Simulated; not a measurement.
AlB2-type RaOs2

The computed numbers are results of PBEsol, scalar-relativistic (no spin polarisation) in a plane-wave PAW code at 600 eV, 8×8×6 k-mesh, Gaussian smearing of 0.05 eV; PAW files: the program's generated set soft_2.

```
Ra Os
1.0
     4.14373    0.00000    0.00000
    -2.07187    3.58858    0.00000
     0.00000    0.00000    5.41504
Ra Os
1 2
Direct
  0.00000 0.00000 0.00000
  0.33333 0.66667 0.50000
  0.66667 0.33333 0.50000
```

The cell came from substitution into a structure type; no database entry of this phase was matched, which doesn't show that none exists.

The cell has space group P6/mmm (read at 0.01 Å). In it the stress is -0.01, -0.01, -0.12, 0.00, 0.00, 0.00 GPa, so the shape isn't fully relaxed, and the largest force component 0.000 eV/Å. Each change below starts from this cell, without further relaxation. Stress is in GPa, positive in compression, in the order xx, yy, zz, yz, xz, xy; energies are counted from the cell above and are free energies with the smearing's entropy, which match forces and stress in a metal.

Question: One atom was moved along a Cartesian axis, and these forces appeared. Which atom, and about how far?
| atom | Fx (eV/Å) | Fy | Fz |
| --- | --- | --- | --- |
| Ra1 | -0.217 | 0.000 | 0.000 |
| Os2 | 0.109 | -0.006 | 0.000 |
| Os3 | 0.109 | 0.006 | 0.000 |

Answer: Atom 1 (Ra) is moved by 0.12 Å along x; the energy changes by 13.1 meV per cell.

Question: What stress follows from an engineering strain of -2 % in xz, atoms carried along?

Answer: 0.00, 0.00, -0.09, 0.00, 0.56, 0.00 GPa; the energy changes by 2.8 meV per cell.
The change of the stress over the strain gives a clamped-atom stiffness of about 28 GPa for this component.
In a harmonic crystal the energy would rise by V(½Cε² − σ₀ε), with σ₀ the stress of the unstrained cell, = 2.8 meV, which matches.

Spin–orbit coupling, which matters for such heavy elements, is left out.

Timing: 3 timed runs behind this (PBEsol single point; inputs of 3 atoms) took 12 to 13 s of wall time each, on 4 threads (processor not recorded). The program was a development build.
